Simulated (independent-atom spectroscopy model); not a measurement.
Simulated for a thin specimen: atoms × partial cross section (first Born approximation, Dirac-Hartree-Slater continuum), single scattering, no white lines or giant resonances. The tabulated P 2p energy lies about 5 eV above that of elemental phosphorus, near the values of phosphates. Listed are K, p, d and f edges from 35 to 3200 eV; where a pair is split by more than 0.35 of the window only the lower edge is given, and overlap of windows is ignored. Conditions: 80 keV beam, collection semi-angle 20 mrad, window 100 eV.

Task: Every element of the compound shows at least one peak. Which elements are present, and in what ratio?

```
edge (eV)  relative intensity
      135               100.0
      346                11.6
     2146               0.049
```

In this model the signal per atom, relative to the largest, is 1.00 for the peak at 135, 0.186 for the peak at 346.

Result: Ca₅P₈. Assignments: 135 P L2,3, 346 Ca L2,3, 2146 P K. Intensity over signal per atom gives P 100.0/1.00 ≈ 100, Ca 11.6/0.186 ≈ 63, in the ratio 8 : 5.
